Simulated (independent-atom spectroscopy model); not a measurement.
Angle-resolved photoemission from 5.4 nm Ga₂O₃ on SiO₂

Simulated: angle-resolved photoelectron peak ratio of a uniform film on a substrate, with effective attenuation lengths from TPP-2M inelastic mean free paths (nominal band gaps) corrected for elastic scattering by the single-scattering albedo, Dirac-Hartree-Slater cross sections, magic-angle geometry in the dipole approximation. Angles are from the surface normal. Film Ga₂O₃ (5.53 g/cm³) on SiO₂ (2.2 g/cm³), photon energy 1486.7 eV, peaks Ga 2p3/2 (film) and Si 2s (substrate).

Attenuation lengths: 0.733 nm for the film peak in the film, 2.08 nm for the substrate peak in the film and 3.46 nm in the substrate.

The ratio is R = R∞·[1 − exp(−d/(L_f cos θ))]/exp(−d/(L_s cos θ)), with L_f and L_s the first two lengths and R∞ = 7.609 the ratio of the bulk signals, which holds the third.

```
emission angle (°)  film/substrate ratio
                 0                   102
                10                   107
                20                   121
                30                   153
                40                   227
```
